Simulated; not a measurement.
The relaxed structure here is a generated cell of Fe2O3: the first start was made by placing the elements on the sites of a structure type, and the end was not matched to a known phase here, so it may be hypothetical. Known forms of Fe2O3 include space group No. 167.

A relaxed structure of Fe$_{2}$O$_{3}$. Space group R32 (No. 155). Calculation: PBEsol (plane waves to 420 eV, PAW, scalar-relativistic).

Space group R32, hexagonal axes (No. 155); a = b = 4.553 Å, c = 7.442 Å, α = β = 90.00°, γ = 120.00°

| atom | site | symmetry | x | y | z |
|---|---|---|---|---|---|
| O | 9e | .2 | 0.3162 | 0.3162 | 0.5000 |
| Fe | 6c | 3. | 0.0000 | 0.0000 | 0.3173 |
(The calculation used a cell of 5 atoms; values per cell refer to that cell.)

```json
{
 "volume_per_atom": "8.91 Å³",
 "band_gap": "zero (metallic)",
 "Density of states at the Fermi level": "about 0.71 states/eV/atom (0.05 eV Fermi–Dirac broadening, 13×13×13 k-mesh)",
 "magnetic_moment": "net 0.90 μB/atom, ferromagnetic",
 "shortest_distances": "Fe–O 1.92 Å; O–O 2.48 Å; Fe–Fe 2.64 Å",
 "k-mesh": "13×13×13"
}
```

Spin state reached: ferromagnetic (net 0.90 μB/atom), from parallel starting moments; other spin orders were not run from this start. Real Fe2O3 is an antiferromagnetic insulator. The d or f electrons are treated with no Hubbard U. A magnetic insulating state can be missed without it.

The run could not lose the symmetry of its start, so the end can be a saddle point.
